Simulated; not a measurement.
RbFeSe2O8:
```cif
data_FeO8RbSe2
_chemical_formula_sum 'Rb1 Fe1 Se2 O8'
_space_group_name_H-M_alt 'P-3m1'
_space_group_IT_number 164
_space_group_name_Hall '-P 3 2"'
_cell_length_a 5.39676
_cell_length_b 5.39676
_cell_length_c 7.93341
_cell_angle_alpha 90.000
_cell_angle_beta 90.000
_cell_angle_gamma 120.000
loop_
_atom_site_label
_atom_site_type_symbol
_atom_site_symmetry_multiplicity
_atom_site_Wyckoff_symbol
_atom_site_fract_x
_atom_site_fract_y
_atom_site_fract_z
_atom_site_occupancy
Rb1 Rb 1 a 0.00000 0.00000 0.00000 1
Fe1 Fe 1 b 0.00000 0.00000 0.50000 1
Se1 Se 2 d 0.66667 0.33333 0.27776 1
O1 O 2 d 0.66667 0.33333 0.07445 1
O2 O 6 i 0.33359 0.16680 0.34571 1
```
The run is spin-polarised, in the one order tried: ferromagnetic.

Relaxed at zero pressure with r²SCAN in a plane-wave PAW code.

Problem. The volume is raised by 9 % and shape and atoms relax at that volume. What pressure results, and how do the axes share the change?

Solution. -1.4 GPa; a 0.5 %, b 0.5 %, c 7.9 %; the energy rises by 7 meV/atom.

Problem. The gap sampled on the k-mesh is 1.68 eV before. And after?

Solution. 1.74 eV.

Problem. Give the new structure.

Solution. 
Space group P-3m1 (No. 164); a = 5.424 Å, b = 5.424 Å, c = 8.562 Å, α = 90.00°, β = 90.00°, γ = 120.00°

| atom | site | symmetry | x | y | z |
|---|---|---|---|---|---|
| Rb | 1a | -3m. | 0.0000 | 0.0000 | 0.0000 |
| Fe | 1b | -3m. | 0.0000 | 0.0000 | 0.5000 |
| Se | 2d | 3m. | 0.6667 | 0.3333 | 0.2948 |
| O | 2d | 3m. | 0.6667 | 0.3333 | 0.1059 |
| O | 6i | .m. | 0.3343 | 0.1671 | 0.3569 |

The phase is kept; no other phase was compared at this pressure.

The workflow started from a Materials Project entry (that database holds measured and hypothetical structures alike); the Crystallography Open Database copy checked does not list it. Its standing as an ambient phase is unchecked. The cell was relaxed with r²SCAN under the symmetry of its start; its stability against distortions is not shown here. Magnetic state: ferromagnetic, the only order run, not a proven ground state. The cell computed holds one magnetic atom, so no antiferromagnetic order was within reach. Other orbital occupations within this spin state were not tried. No Hubbard U is applied. Spin–orbit coupling is left out wherever it is not named.

Potentials: the later of the program's two PAW sets.
